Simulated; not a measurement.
Problem. Each is relaxed and computed with DFT-PBE with PAW potentials. Which is the only one with a gap?
A. InSb, zinc blende
B. InAs, zinc blende
C. LaB6, Pm-3m (La on 1a, B on 6f)
D. BN, zinc blende

Solution. D, BN, zinc blende. BN: gap 4.46 eV (indirect); InSb: metal; InAs: metal; LaB6: metal. All cells were relaxed under the symmetry of their starts (and spin orders); stability against distortions was not tested throughout. Scalar-relativistic: spin–orbit coupling is off unless named, which matters more the heavier the elements.

Potentials: the earlier of the program's two PAW sets.
